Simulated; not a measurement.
HfO₂ (space group Pnma)

```
CELL_PARAMETERS angstrom
      5.48554     0.00000     0.00000
      0.00000     3.25577     0.00000
      0.00000     0.00000     6.39680
ATOMIC_POSITIONS crystal
  Hf 0.75433 0.25000 0.11333
  Hf 0.24567 0.75000 0.88667
  Hf 0.74567 0.75000 0.61333
  Hf 0.25433 0.25000 0.38667
  O  0.97496 0.75000 0.33855
  O  0.02504 0.25000 0.66145
  O  0.52504 0.25000 0.83855
  O  0.47496 0.75000 0.16145
  O  0.85930 0.75000 0.92657
  O  0.14070 0.25000 0.07343
  O  0.64070 0.25000 0.42657
  O  0.35930 0.75000 0.57343
```

A phonon eigenvector at Γ is frozen into this cell: atom i moves by Q times the vector below, so Q is the largest atomic displacement, in Å. The cell is held.

```csv
atom,x,y,z
Hf1,0.000,0.051,0.000
Hf2,0.000,0.051,0.000
Hf3,0.000,0.051,0.000
Hf4,0.000,0.051,0.000
O5,0.000,0.431,0.000
O6,0.000,0.431,0.000
O7,0.000,0.431,0.000
O8,0.000,0.431,0.000
O9,0.000,-1.000,0.000
O10,0.000,-1.000,0.000
O11,0.000,-1.000,0.000
O12,0.000,-1.000,0.000
```

Computed with LDA (plane waves to 420 eV, PAW, scalar-relativistic). k mesh 5×8×4 (Γ-centred), Fermi-Dirac smearing 0.05 eV. E stands for the smeared free energy. HfO2 is run without spin polarisation. HfO2 was relaxed with its symmetry unable to fall. Spin-orbit coupling is left out, though Hf is heavy. This is the cotunnite-type structure, a high-pressure phase of HfO2, here relaxed at zero pressure; at ambient conditions HfO2 is monoclinic (space group No. 14). The zero of ΔE is the undisplaced structure.

```tsv
Q (Å)	ΔE (meV/cell)
-0.2800	3455
-0.2333	withheld
-0.1867	1534
-0.1400	863
-0.0933	383
-0.0467	96
0.0000	0
0.0467	96
0.0933	383
0.1400	863
0.1867	1534
0.2333	withheld
0.2800	3455
```

Q: Fit an even polynomial form (powers 2, 4) to the given rows and predict ΔE at Q = -0.2333.

A: Least squares on the 11 given rows: ΔE = (43980)·Q² + (1092)·Q⁴, in meV/cell with Q in Å; root-mean-square residual 0.3 meV/cell. At -0.2333 the fit gives 2397 meV/cell; the calculation gives 2398 meV/cell, so the interpolation is off by -1 (-0.0 %). The quadratic term alone would give 2394 meV/cell.

(A displaced cell: forces are minus the slopes of the energy, force constants its curvatures, and phonons follow from these.)
